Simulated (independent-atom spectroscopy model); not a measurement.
## Electron backscattering and penetration of Rb₂EuCuCl₆

Material: Rb₂EuCuCl₆, density 3.436 g/cm³ (from a DFT-relaxed cell). Monte Carlo simulation with 6000 electron tracks, free-atom Dirac elastic cross sections and the Joy-Luo stopping power; no straggling, secondaries or channelling.

Beam tilt 70° from the normal.

| beam (keV) | backscatter coefficient | mean exit energy / beam energy | depth holding 99 % of tracks (nm) | median deposition depth (nm) | radius holding 90 % of exits (nm) |
| --- | --- | --- | --- | --- | --- |
| 15 | 0.60 | 0.82 | 1500 | 360 | 880 |
| 20 | 0.59 | 0.82 | 2400 | 590 | 1400 |
| 25 | 0.60 | 0.83 | 3400 | 880 | 2000 |

Run: 0.97 s of CPU time on 1 thread of Intel(R) Xeon(R) Processor @ 2.60GHz (shared host), peak memory 0.87 GiB.
